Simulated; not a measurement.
Formation energies at 0 K from PBE (plane waves, PAW), against the elements in the same set-up, with no fitted corrections:

```csv
phase,ΔH_f (eV/atom)
"GdCu5, P6/mmm (Cu on 3g, Cu on 2c, Gd on 1a)",-0.187
"GdCu, CsCl type",-0.212
"GdCu2, Imma (Gd on 4e, Cu on 8h)",-0.250
```

### Question
Is GdCu2, Imma (Gd on 4e, Cu on 8h) stable against these phases and the elements?

### Answer
The lowest competing mixture is 0.50 GdCu5 + 0.50 GdCu (fractions of atoms) at -0.199 eV/atom, so it lies 51 meV/atom below it and is stable within this set. The full set behind this holds at least three quarters of the ordered compounds of these elements in the selection from the Crystallography Open Database that was checked; others could change the result.

The 4f shell is in the valence, and the state reached may lie above the lowest one. Spin orders computed, not proven ground states: GdCu2, Imma (Gd on 4e, Cu on 8h) ferromagnetic; GdCu5, P6/mmm (Cu on 3g, Cu on 2c, Gd on 1a) ferromagnetic; GdCu, CsCl type ferromagnetic. Standing as an ambient phase not checked: GdCu2, Imma (Gd on 4e, Cu on 8h); GdCu5, P6/mmm (Cu on 3g, Cu on 2c, Gd on 1a); GdCu, CsCl type. All cells were relaxed under the symmetry of their starts (and spin orders); stability against distortions was not tested throughout. No Hubbard U is applied. Scalar-relativistic: spin–orbit coupling is off unless named, which matters more the heavier the elements.

Potentials: the later of the program's two PAW sets.

Formation energies count from the lowest solids of the elements computed at the same level, not from gases: fcc Cu and hcp Gd. The Gd reference is antiferromagnetic here, whereas real Gd orders ferromagnetically.
